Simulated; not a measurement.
The calculation used DFT PBE, scalar-relativistic, plane waves, PAW. Settings: cutoff 420 eV, Γ-centred meshes spaced at most about 0.3 Å⁻¹, and about 0.25 Å⁻¹ or finer for metals (2π included), Gaussian smearing. Spin is collinear.

All energies are static (0 K, no zero-point motion).

Two forms of Zr₂In₃ were relaxed alike.

A. (parallel moments up to 0.3 μB) Space group R-3m (No. 166), trigonal, a = 5.909 Å, c = 11.988 Å. Zr is surrounded by 1 Zr at 2.84 Å, 3 In at 3.09 Å, 6 In at 3.28 Å and 3 Zr at 3.60 Å; In is surrounded by 4 In at 2.95 Å, 2 Zr at 3.09 Å and 4 Zr at 3.28 Å.

B. (parallel moments up to 0.3 μB) Space group P-3m1 (No. 164), trigonal, a = 4.947 Å, c = 6.124 Å. Around Zr lie 8 In at 2.97–3.21 Å and 3 Zr at 3.29 Å; around In on a site of symmetry 3m lie 5 Zr at 3.02–3.21 Å, 3 In at 3.26 Å and 3 In at 3.65 Å; around In on a site of symmetry -3m lie 6 Zr at 2.97 Å and 6 In at 3.65 Å.

Problem. Which form is favoured at zero pressure, and by what margin per atom?

Solution. B is lower, by 18 meV/atom. A has space group R-3m (No. 166), 24.2 Å³/atom and no gap on its mesh; B has space group P-3m1 (No. 164), 26.0 Å³/atom and no gap. Counting all near atoms (those within 1.25 times the shortest distance at each site; a plus sign parts nearer from farther groups; a slash parts the counts of unlike sites), A has Zr 10, In 10 and B has Zr 11, In 8+3/6+6. The lower one is the more open, so pressure narrows the difference. Both come from invented guesses. The lowest form computed isn't among them: it has space group P4/mbm (No. 127), 24.7 Å³/atom and lies 22 meV/atom below the best shown.

The k mesh leaves some 4 meV/atom of noise in the energy of each metallic cell. The magnetic state reached may not be the lowest. Cells relaxed within their symmetry can be saddle points. Some candidate types were left out of the draw beforehand, so a known form may be missing.
